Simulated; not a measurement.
Task: Each is relaxed and computed with plane-wave PAW r²SCAN+D4. Which is the only metal?
(A) C3H, P6/mmm (C on 6l, C on 6l, H on 6l, C on 6l)
(B) KC8, P6/mmm (C on 6l, C on 2c, K on 1b)
(C) C8H4FeN6Pd, Pmmm (Pearson symbol oP20)
(D) SiC, P6_3/mmc (Si on 2c, C on 2d)

Result: B, KC8, P6/mmm (C on 6l, C on 2c, K on 1b). KC8: metal; C3H: gap 1.92 eV (indirect); C8H4FeN6Pd (Hofmann framework Fe(pyrazine)[Pd(CN)4], low-spin Fe): gap 1.52 eV (indirect); SiC: gap 0.33 eV (indirect). Constructed cells (a structure type filled with these elements, in neither database checked): KC8, P6/mmm (C on 6l, C on 2c, K on 1b); C3H, P6/mmm (C on 6l, C on 6l, H on 6l, C on 6l); C8H4FeN6Pd, Pmmm (Pearson symbol oP20). Typed or built starts, not in the databases checked: SiC, P6_3/mmc (Si on 2c, C on 2d). Not the usual ambient phase: SiC, P6_3/mmc (Si on 2c, C on 2d); KC8, P6/mmm (K sits directly above K here, while in real KC8 the K layers are shifted from one gallery to the next). All cells were relaxed under the symmetry of their starts (and spin orders); C3H (benzene rings joined by acetylene links, sheets stacked eclipsed) is elastically unstable against shear between its sheets, and the stability of the others against distortions was not tested. Rows with no word on spin ran without spin polarisation. Scalar-relativistic: spin–orbit coupling is off unless named, which matters more the heavier the elements.

Potentials: the later of the program's two PAW sets.
